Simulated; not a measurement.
Each is relaxed and computed with plane-wave PAW r²SCAN. Which is the only one with a gap?
(A) Si2Ni6B, P-62m (B on 1b, Si on 2c, Ni on 3g, Ni on 3f)
(B) B2O3, P3_121 (B on 6c, O on 6c, O on 3a)
(C) ReB2, P6_3/mmc (Re on 2c, B on 4f)
(D) AlBW, Cmcm (W on 4c, Al on 4c, B on 4c)

B, B2O3, P3_121 (B on 6c, O on 6c, O on 3a). B2O3: gap 7.35 eV (indirect); AlBW: metal; ReB2: metal; Si2Ni6B: metal. Standing as an ambient phase not checked: B2O3, P3_121 (B on 6c, O on 6c, O on 3a); AlBW, Cmcm (W on 4c, Al on 4c, B on 4c); ReB2, P6_3/mmc (Re on 2c, B on 4f); Si2Ni6B, P-62m (B on 1b, Si on 2c, Ni on 3g, Ni on 3f). Began spin-polarised and lost the moments: Si2Ni6B, P-62m (B on 1b, Si on 2c, Ni on 3g, Ni on 3f). All cells were relaxed under the symmetry of their starts (and spin orders); stability against distortions was not tested throughout. Rows with no word on spin ran without spin polarisation. Scalar-relativistic: spin–orbit coupling is off unless named, which matters more the heavier the elements.

Potentials: the later of the program's two PAW sets.
